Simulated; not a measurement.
Input file for the program:

Input:
```yaml
crystal:
  lattice:
    - [0.0, 7.601877899, 7.601877899]
    - [7.601877899, 0.0, 7.601877899]
    - [7.601877899, 7.601877899, 0.0]
  atoms:
    - { symbol: Ge, position: [0.5, 0.5, 0.5] }
    - { symbol: Ge, position: [0.75, 0.75, 0.75] }
    - { symbol: Ge, position: [0.4741318266, 0.8419560578, 0.8419560578] }
    - { symbol: Ge, position: [0.4080439422, 0.4080439422, 0.7758681734] }
    - { symbol: Ge, position: [0.8419560578, 0.4741318266, 0.8419560578] }
    - { symbol: Ge, position: [0.4080439422, 0.4080439422, 0.4080439422] }
    - { symbol: Ge, position: [0.8419560578, 0.8419560578, 0.8419560578] }
    - { symbol: Ge, position: [0.4080439422, 0.7758681734, 0.4080439422] }
    - { symbol: Ge, position: [0.8419560578, 0.8419560578, 0.4741318266] }
    - { symbol: Ge, position: [0.7758681734, 0.4080439422, 0.4080439422] }
    - { symbol: Ge, position: [0.3894392566, 0.9954390994, 0.9954390994] }
    - { symbol: Ge, position: [0.6303174553, 0.2545609006, 0.8605607434] }
    - { symbol: Ge, position: [0.9954390994, 0.3894392566, 0.6196825447] }
    - { symbol: Ge, position: [0.2545609006, 0.6303174553, 0.2545609006] }
    - { symbol: Ge, position: [0.6196825447, 0.9954390994, 0.9954390994] }
    - { symbol: Ge, position: [0.2545609006, 0.8605607434, 0.2545609006] }
    - { symbol: Ge, position: [0.9954390994, 0.6196825447, 0.3894392566] }
    - { symbol: Ge, position: [0.8605607434, 0.2545609006, 0.6303174553] }
    - { symbol: Ge, position: [0.9954390994, 0.3894392566, 0.9954390994] }
    - { symbol: Ge, position: [0.8605607434, 0.6303174553, 0.2545609006] }
    - { symbol: Ge, position: [0.6196825447, 0.9954390994, 0.3894392566] }
    - { symbol: Ge, position: [0.2545609006, 0.2545609006, 0.6303174553] }
    - { symbol: Ge, position: [0.9954390994, 0.6196825447, 0.9954390994] }
    - { symbol: Ge, position: [0.2545609006, 0.2545609006, 0.8605607434] }
    - { symbol: Ge, position: [0.3894392566, 0.9954390994, 0.6196825447] }
    - { symbol: Ge, position: [0.6303174553, 0.8605607434, 0.2545609006] }
    - { symbol: Ge, position: [0.9954390994, 0.9954390994, 0.3894392566] }
    - { symbol: Ge, position: [0.2545609006, 0.8605607434, 0.6303174553] }
    - { symbol: Ge, position: [0.3894392566, 0.6196825447, 0.9954390994] }
    - { symbol: Ge, position: [0.6303174553, 0.2545609006, 0.2545609006] }
    - { symbol: Ge, position: [0.9954390994, 0.9954390994, 0.6196825447] }
    - { symbol: Ge, position: [0.8605607434, 0.2545609006, 0.2545609006] }
    - { symbol: Ge, position: [0.6196825447, 0.3894392566, 0.9954390994] }
    - { symbol: Ge, position: [0.2545609006, 0.6303174553, 0.8605607434] }
kpoints:
  mp_grid: { grid: [3, 3, 3] }
hamiltonian:
  xc: r2scan
  dispersion: d4
  pseudopotentials: { kind: paw }
scf:
  occupations: { method: gaussian, width: 0.01 }
relax:
  f_tol: 0.002
  max_steps: 60
  cell: { stress_tol: 0.008 }
output: { eigenvalues: true }
```

Output (shortened):

```
Pseudopotential: Ge, paw, valence charge 14
Functional definition: r2SCAN
Crystal: 34 atoms, lattice volume = 878.603 Å³
Basis set: ecut = 500 eV, 22227 PW (Γ), exchange–correlation on 320×320×320 points (64 copies of the dense FFT grid, shifted against one another)
Bands: 286, of which v1, the nominal top of the filled ones, is band 238 counted from 1 (237 counted from 0)
Symmetry: 48 space group operations
Space group: Fd-3m (ITA 227), of the structure as read, at distance tolerance 9.6e-5 Å
k-points: 4 of 27
SCF 1 converged in 9 iterations: F = -146300.589568 eV  dr2 = 1.38e-8
relax step   1: F+E_penalty+E_count = -146300.58956822 eV  Δ(F+E_penalty+E_count) = +0.000e0 eV  max|allowed force component| = 3.290e-3 eV/Å  Δτ_max = 0.0000 Å  P = -0.014 GPa  Ω = 878.603 Å³  (9 SCF iters, dr2 threshold 1.00e-7 eV, accepted)
Crystal: 34 atoms, lattice volume = 878.427 Å³
SCF 2 converged in 6 iterations: F = -146300.589640 eV  dr2 = 6.57e-10
relax step   2: F+E_penalty+E_count = -146300.58963960 eV  Δ(F+E_penalty+E_count) = -7.138e-5 eV  max|allowed force component| = 3.345e-4 eV/Å  Δτ_max = 0.0002 Å  P = -0.001 GPa  Ω = 878.427 Å³  energy of the carried Pulay correction = +4.920e-5 eV  (6 SCF …
Crystal: 34 atoms, lattice volume = 878.427 Å³
SCF 3 converged in 6 iterations: F = -146300.589365 eV  dr2 = 7.10e-12
relax step   3: F+E_penalty+E_count = -146300.58936460 eV  Δ(F+E_penalty+E_count) = +2.750e-4 eV  max|allowed force component| = 3.340e-4 eV/Å  Δτ_max = 0.0000 Å  P = -0.001 GPa  Ω = 878.427 Å³  stress off target by 1.02e-3 GPa  SCF on the basis re-selected …
SCF converged after 6 iterations
Stability not checked: this state was not tested for a lower state beside it, because too few of the mixer's solves of this state at the end of the SCF gave a …
Free energy (F): -146300.589365 eV
Harris-Foulkes:  -146300.589365 eV  (|F-HF|=0.00e0)
Internal energy: -146300.589365 eV  (E = F + TS)
E sigma→0 (E₀):  -146300.589365 eV
Fermi energy:    6.439268 eV
--- Per-component energies (eV) ---
  E_band       = -6112.536376
  E_kinetic    = 3777.264403
  E_local      = -95140.591431  (includes V_loc(G=0)·N_el)
  E_nonlocal   = 14280.437774
  E_hartree    = 42111.238981
  E_xc         = -2349.710329
  E_vxc        = -2310.685058  (∫ρ·V_xc dr)
  E_paw        = -69160.316568  (= ΣΔE_a)
  E_vpaw       = -11072.220619  (= ΣTr[D̂ρ^β])
  E_aug_tail   = 0.000533  (compensation charges beyond the density's cutoff)
  E_vtau       = 130.780298  (kinetic-family band-sum trace: ∫τ·v_τ [+ j·A + Jᵃ·Aᵃ] dr)
  E_ewald      = -39778.638294
  E_disp       = -3.358397  (pairwise vdW)
  E_core_change = -36.916036  (= ΣΔE_core)
  E_smearing   =  0.000000  (= −TS)
  E_closure    = 0.000000  (closes the sum)
  Σ components = -146300.589365   (vs F -146300.589365, Δ=0.00e0)
--- Forces (eV/Å), atoms counted from 1 ---
  atom   1  Ge     0.00000000     0.00000000     0.00000000
  atom   2  Ge     0.00000000     0.00000000     0.00000000
  atom   3  Ge     0.00033395    -0.00033395    -0.00033395
  atom   4  Ge     0.00033395     0.00033395    -0.00033395
  atom   5  Ge    -0.00033395     0.00033395    -0.00033395
  atom   6  Ge    -0.00033395    -0.00033395    -0.00033395
  atom   7  Ge     0.00033395     0.00033395     0.00033395
  atom   8  Ge     0.00033395    -0.00033395     0.00033395
  atom   9  Ge    -0.00033395    -0.00033395     0.00033395
  atom  10  Ge    -0.00033395     0.00033395     0.00033395
  atom  11  Ge     0.00014712    -0.00000076    -0.00000076
  atom  12  Ge     0.00000076     0.00014712    -0.00000076
  atom  13  Ge    -0.00014712     0.00000076    -0.00000076
  atom  14  Ge    -0.00000076    -0.00014712    -0.00000076
  atom  15  Ge     0.00014712     0.00000076     0.00000076
  atom  16  Ge     0.00000076    -0.00014712     0.00000076
  atom  17  Ge    -0.00014712    -0.00000076     0.00000076
  atom  18  Ge    -0.00000076     0.00014712     0.00000076
  atom  19  Ge    -0.00000076     0.00014712    -0.00000076
  atom  20  Ge    -0.00000076     0.00000076     0.00014712
  atom  21  Ge    -0.00000076    -0.00014712     0.00000076
  atom  22  Ge    -0.00000076    -0.00000076    -0.00014712
  atom  23  Ge     0.00000076     0.00014712     0.00000076
  atom  24  Ge     0.00000076     0.00000076    -0.00014712
  atom  25  Ge     0.00000076    -0.00014712    -0.00000076
  atom  26  Ge     0.00000076    -0.00000076     0.00014712
  atom  27  Ge    -0.00000076    -0.00000076     0.00014712
  atom  28  Ge     0.00014712    -0.00000076     0.00000076
  atom  29  Ge     0.00000076    -0.00000076    -0.00014712
  atom  30  Ge    -0.00014712    -0.00000076    -0.00000076
  atom  31  Ge     0.00000076     0.00000076     0.00014712
  atom  32  Ge    -0.00014712     0.00000076     0.00000076
  atom  33  Ge    -0.00000076     0.00000076    -0.00014712
  atom  34  Ge     0.00014712     0.00000076    -0.00000076
  max |Σ_I F_I| component: 4.06e-17 eV/Å
--- Stress (GPa, compression-positive) ---
       -0.001025       0.000000       0.000000
        0.000000      -0.001025       0.000000
        0.000000       0.000000      -0.001025
  P = ⅓ Tr σ = -0.0010 GPa (-0.010 kbar)
--- Band table (eV) ---
  k-point 0: bands = ["-18.6450", "-18.6288", "-18.6288", "-18.6288", "-18.6217", "-18.6217", "-18.6217", "-18.6113", "-18.6113", "-18.6046", "-18.6046", "-18.6046", "-18.5970", "-18.5970", "-18.5958", "-18.5958", "-18.5958", "-18.5933", "-18.5898", …
  k-point 1: bands = ["-18.6420", "-18.6333", "-18.6289", "-18.6289", "-18.6233", "-18.6233", "-18.6186", "-18.6105", "-18.6105", "-18.6024", "-18.6020", "-18.6020", "-18.5981", "-18.5979", "-18.5942", "-18.5942", "-18.5925", "-18.5925", "-18.5890", …
  k-point 2: bands = ["-18.6408", "-18.6319", "-18.6310", "-18.6310", "-18.6223", "-18.6223", "-18.6176", "-18.6123", "-18.6091", "-18.6076", "-18.5999", "-18.5998", "-18.5998", "-18.5954", "-18.5950", "-18.5940", "-18.5917", "-18.5907", "-18.5907", …
  k-point 3: bands = ["-18.6382", "-18.6349", "-18.6317", "-18.6298", "-18.6241", "-18.6240", "-18.6150", "-18.6102", "-18.6078", "-18.6044", "-18.6037", "-18.6021", "-18.5984", "-18.5960", "-18.5952", "-18.5929", "-18.5901", "-18.5897", "-18.5894", …
--- Relaxed structure (2 steps of the walk, 2 accepted, 1 SCFs on fresh bases) ---
  F+E_penalty+E_count = -146300.58936460 eV   max|allowed force component| = 3.340e-4 eV/Å   (the final SCF, on the basis selected at the relaxed cell)
  cell:  # Å, volume = 878.4265 Å³
    - [0.0, 7.60136896064911, 7.60136896064911]
    - [7.60136896064911, 0.0, 7.60136896064911]
    - [7.60136896064911, 7.60136896064911, 0.0]
  atoms:
    - { symbol: Ge, position: [0.5, 0.5, 0.5] }
    - { symbol: Ge, position: [0.7499999999999999, 0.7499999999999999, 0.7499999999999999] }
    - { symbol: Ge, position: [0.4741486454508351, 0.8419504515163884, 0.8419504515163883] }
    - { symbol: Ge, position: [0.40804954848361175, 0.40804954848361175, 0.775851354549165] }
    - { symbol: Ge, position: [0.8419504515163884, 0.4741486454508351, 0.8419504515163883] }
    - { symbol: Ge, position: [0.40804954848361175, 0.40804954848361175, 0.40804954848361175] }
    - { symbol: Ge, position: [0.8419504515163884, 0.8419504515163884, 0.8419504515163884] }
    - { symbol: Ge, position: [0.40804954848361175, 0.775851354549165, 0.40804954848361163] }
    - { symbol: Ge, position: [0.8419504515163884, 0.8419504515163884, 0.4741486454508351] }
    - { symbol: Ge, position: [0.775851354549165, 0.40804954848361175, 0.40804954848361163] }
    - { symbol: Ge, position: [0.3894182176387292, 0.9954381478463813, 0.9954381478463813] }
    - { symbol: Ge, position: [0.6302945133314919, 0.25456185215361865, 0.8605817823612707] }
    - { symbol: Ge, position: [0.9954381478463813, 0.3894182176387292, 0.6197054866685082] }
    - { symbol: Ge, position: [0.2545618521536187, 0.6302945133314919, 0.25456185215361865] }
    - { symbol: Ge, position: [0.6197054866685082, 0.9954381478463813, 0.9954381478463813] }
    - { symbol: Ge, position: [0.2545618521536187, 0.8605817823612706, 0.2545618521536187] }
    - { symbol: Ge, position: [0.9954381478463813, 0.6197054866685082, 0.3894182176387292] }
    - { symbol: Ge, position: [0.8605817823612707, 0.25456185215361865, 0.6302945133314919] }
    - { symbol: Ge, position: [0.9954381478463813, 0.3894182176387292, 0.9954381478463813] }
    - { symbol: Ge, position: [0.8605817823612707, 0.6302945133314919, 0.2545618521536187] }
    - { symbol: Ge, position: [0.6197054866685082, 0.9954381478463813, 0.3894182176387292] }
    - { symbol: Ge, position: [0.2545618521536187, 0.2545618521536187, 0.6302945133314919] }
    - { symbol: Ge, position: [0.9954381478463813, 0.6197054866685082, 0.9954381478463813] }
    - { symbol: Ge, position: [0.2545618521536187, 0.2545618521536187, 0.8605817823612706] }
    - { symbol: Ge, position: [0.3894182176387292, 0.9954381478463813, 0.6197054866685082] }
    - { symbol: Ge, position: [0.6302945133314919, 0.8605817823612707, 0.2545618521536187] }
    - { symbol: Ge, position: [0.9954381478463813, 0.9954381478463813, 0.3894182176387292] }
    - { symbol: Ge, position: [0.25456185215361865, 0.8605817823612707, 0.6302945133314919] }
    - { symbol: Ge, position: [0.3894182176387292, 0.6197054866685082, 0.9954381478463813] }
    - { symbol: Ge, position: [0.6302945133314919, 0.2545618521536187, 0.25456185215361865] }
    - { symbol: Ge, position: [0.9954381478463813, 0.9954381478463813, 0.6197054866685082] }
    - { symbol: Ge, position: [0.8605817823612706, 0.2545618521536187, 0.2545618521536187] }
    - { symbol: Ge, position: [0.6197054866685082, 0.3894182176387292, 0.9954381478463813] }
    - { symbol: Ge, position: [0.25456185215361865, 0.6302945133314919, 0.8605817823612707] }
```

Cost: very roughly 8 core-minutes on shared cores.

The workflow started from a Materials Project entry (that database holds measured and hypothetical structures alike). Its sites differ from those of the usual phase in this space group: another stacking or structure type. The cell was relaxed with r²SCAN+D4 under the symmetry of its start; its stability against distortions is not shown here. Scalar-relativistic: spin–orbit coupling is off unless named, which matters more the heavier the elements.

Potentials: the later of the program's two PAW sets.

The program is a plane-wave DFT code.
